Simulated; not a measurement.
# Structures of AgSb: which is lowest?

Plane-wave DFT with scalar-relativistic PAW potentials, cutoff 420 eV, Γ-centred meshes chosen by cell and gap, Gaussian smearing with energies taken to zero width. Every cell was relaxed (cell and atoms) in a run of its own, within the symmetry of its start. Functional: PBEsol.

Relaxed structures (starts from databases or built by putting these elements on another compound's sites):
A. P-6m2, 2 atoms in the computed cell, a = 3.270 Å, c = 4.732 Å; sites (symmetry × multiplicity) Sb -6m2 × 1, Ag -6m2 × 1; start: built
B. P6_3/mmc, 4 atoms in the computed cell, a = 4.377 Å, c = 5.537 Å; sites (symmetry × multiplicity) Sb -6m2 × 2, Ag -3m. × 2; start: built

Q: Rank them by energy. Could pressure change the order?

A:
| structure | group | E − E(lowest) (meV/atom) | V (Å³/atom) | gap on mesh (eV) |
| --- | --- | --- | --- | --- |
| B | P6_3/mmc | 0.0 | 22.97 | 0.00 |
| A | P-6m2 | 130 | 21.91 | 0.00 |

B is lowest, 130 meV/atom under A. A is denser by 1.06 Å³/atom, so pressure favours it: ΔE/ΔV, with ΔE in eV and 1 eV/Å³ = 160.2 GPa, gives about 20 GPa for equal enthalpy if both cells were rigid; at such pressures compression changes ΔV much, so this is a scale only. Other structures may lie lower than all of these, and vibrations aren't counted.

Spin-orbit coupling is left out, which matters for the bands of heavy elements.

Of two timed runs behind this (PBEsol cell relaxation; inputs of 2 to 4 atoms), the shorter took 90 s of wall time and the longer 1.9 min, on one thread of Arm Neoverse V1 (where recorded). Launch command of the longer: `dft run input.yaml --threads 1 --pin off --max-ram 2560MiB --backend cpu --events-out ev --progress --plain --runs-dir out`. Some hosts were shared, so the times are rough. The program was a development build.
